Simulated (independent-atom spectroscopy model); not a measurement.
MgO: X-ray fluorescence

Material: MgO, density 3.58 g/cm³ (nominal value). Simulated primary fluorescence of a thick homogeneous sample (Sherman equation, xraylib cascade cross sections); no secondary enhancement or detector response. Only a fixed set of main lines is modelled (Kα, Kβ; from Sc Lℓ, Lη, Lα, Lβ1-4,6,15, Lγ1-3; from Gd Mα and Mβ, which are rough), and Siegbahn partners within 80 eV are merged at their weighted mean. Lines under 1 keV or 0.3 % are left out.

Input settings:

```yaml
task: "xrf"
elements: ["Mg", "O"]
counts: [1, 1]
density: 3.58   # g/cm^3
photon_energy: 8.048   # keV
incidence_angle: 90   # deg
take_off_angle: 30   # deg
```

Conditions: 8.048 keV photons, incidence 90°, take-off 30° from the surface.

| energy (keV) | assignment | relative intensity | depth (μm) |
| --- | --- | --- | --- |
| 1.254 | Mg Kα1,2 | 100.0 | 1.1 |

The depth is the 1/e sampling depth of each line in this geometry.

No peak is listed for O: its lines are not excited, lie outside the range or fall under the cut.
